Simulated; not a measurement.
CrCl$_{3}$:
```cif
data_Cl12Cr4
_chemical_formula_sum 'Cr4 Cl12'
_space_group_name_H-M_alt 'C2/m'
_space_group_IT_number 12
_space_group_name_Hall '-C 2y'
_cell_length_a 5.97723
_cell_length_b 10.34669
_cell_length_c 6.13364
_cell_angle_alpha 90.000
_cell_angle_beta 108.385
_cell_angle_gamma 90.000
loop_
_space_group_symop_operation_xyz
  'x, y, z'
  '-x, -y, -z'
  '-x, y, -z'
  'x, -y, z'
  'x+1/2, y+1/2, z'
  '-x+1/2, -y+1/2, -z'
  '-x+1/2, y+1/2, -z'
  'x+1/2, -y+1/2, z'
loop_
_atom_site_label
_atom_site_type_symbol
_atom_site_symmetry_multiplicity
_atom_site_Wyckoff_symbol
_atom_site_fract_x
_atom_site_fract_y
_atom_site_fract_z
_atom_site_occupancy
Cr1 Cr 4 g 0.00000 0.16658 0.00000 1
Cl1 Cl 8 j 0.25086 0.32292 0.22827 1
Cl2 Cl 4 i 0.21890 0.00000 0.23037 1
```
(The calculation used a cell of 8 atoms; values per cell refer to that cell.)
The run is spin-polarised.

Relaxed at zero pressure with the unnamed program at the r²SCAN+D4 level (PAW).

Question: The volume is lowered by 3 % and shape and atoms relax at that volume. What pressure results, and how do the axes share the change?

Answer: 0.7 GPa; a -0.5 %, b -0.5 %, c -1.8 %; the energy rises by 1 meV/atom.

Question: The gap sampled on the k-mesh is 2.40 eV before. And after?

Answer: 2.40 eV.

Question: Give the new structure.

Answer: 
Space group C2/m (No. 12); a = 5.945 Å, b = 10.291 Å, c = 6.024 Å, α = 90.00°, β = 108.69°, γ = 90.00°

```
atom  site  symmetry       x       y       z
----  ----  --------  ------  ------  ------
Cr      4g         2  0.0000  0.1665  0.0000
Cl      8j         1  0.2512  0.3240  0.2322
Cl      4i         m  0.2225  0.0000  0.2350
```

The phase is kept; no other phase was compared at this pressure.

The first step of the workflow began from a Materials Project structure, measured or hypothetical; the Crystallography Open Database copy checked does not list it. COD files the formula under space group No. 153, so this cell is another polymorph or a model. Whether it is the stable phase at ambient conditions was not checked. The cell was relaxed with r²SCAN+D4 under the symmetry of its start; its stability against distortions is not shown here. The final state is ferromagnetic, chosen from 2 collinear starts compared on coarse meshes (ties went to the first, and starts can fall back to one state), not a proven ground state. Other orbital occupations within this spin state were not tried. No Hubbard U is applied.

Potentials: the later of the program's two PAW sets.
